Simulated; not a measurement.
Starting cell, SiS₂ (space group I-42d):

```
SiS2
1.0
   -2.75119     2.75119     4.30181
    2.75119    -2.75119     4.30181
    2.75119     2.75119    -4.30181
Si S
2 4
Cartesian
  0.00000   2.75119   2.15091
  0.00000   0.00000   0.00000
  1.37559   1.23909  -1.07545
  1.23909   4.12678   1.07545
  1.37559   1.51210   3.22636
  1.51210  -1.37559   5.37727
```

Scan: atom 3 (S, nearest neighbour Si at 2.141 Å; its periodic images, 5.5 Å or more away, move with it) is displaced along Cartesian [110], direction (0.707, 0.707, 0.000) in Cartesian axes, by s. The other atoms stay.

All values below come from PBEsol (plane waves to 420 eV, PAW, scalar-relativistic). k mesh 7×7×7 (Γ-centred), Fermi-Dirac smearing 0.05 eV. The energy includes the smearing's −TS. SiS2 was relaxed with its symmetry unable to fall. This is one of several known forms of SiS2; the measured ambient cells at hand have space group No. 72. ΔE is measured from the undisplaced structure.

What ΔE (meV/cell) does the calculation give at s (Å) = -0.640, -0.512, -0.256, -0.128, 0.128, 0.256, 0.384, 0.640?


```csv
s (Å),ΔE (meV/cell)
-0.640,4606
-0.512,2574
-0.256,493
-0.128,108
0.128,86
0.256,308
0.384,629
0.640,1467
```

(A displaced cell: forces are minus the slopes of the energy, force constants its curvatures, and phonons follow from these.)
